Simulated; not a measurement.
Zr:
```
CELL_PARAMETERS angstrom
      2.91034     0.00000     0.00000
     -1.45517     2.52043     0.00000
      0.00000     0.00000    26.00000
ATOMIC_POSITIONS crystal
  Zr 0.00000 0.00000 0.50000
```
Free-standing layer in the xy plane with vacuum along z and no interaction between images.

In-plane strain on the r²SCAN+D4-relaxed layer, atoms relaxed; r²SCAN+D4 (plane waves, PAW). Each strained cell holds one atom and stays flat, so buckling under compression is not allowed; strain along x alone lowers the symmetry to Cmmm; words on stability below refer to the unstrained layer.

| strain x / y (%) | ΔE (meV/atom) | tension xx (N/m) | tension yy (N/m) | work function (eV) |
|---|---|---|---|---|
| -4 / -4 | 67.0 | -3.76 | -3.76 | 4.36 |
| -2 / -2 | 17.0 | -1.91 | -1.91 | 4.29 |
| -1 / 0 | 1.3 | -0.60 | -0.33 | 4.25 |
| 0 / 0 | 0.0 | 0.00 | 0.00 | 4.23 |
| 1 / 0 | 1.2 | 0.51 | 0.33 | 4.22 |
| 2 / 2 | 15.2 | 1.57 | 1.57 | 4.18 |
| 4 / 4 | 55.6 | 2.64 | 2.64 | 4.11 |

Space group P6/mmm (flat triangular-type). The layer was typed in or built on a layer type; whether it exists free-standing was not checked. It is flat by the symmetry kept. The cell was relaxed with r²SCAN+D4 under the symmetry of its start; its stability against distortions is not shown here. The workflow began spin-polarised and lost its moments. The cell computed holds one atom, so no antiferromagnetic order was within reach. The pairwise dispersion correction was not fitted to metals.

Potentials: the later of the program's two PAW sets.
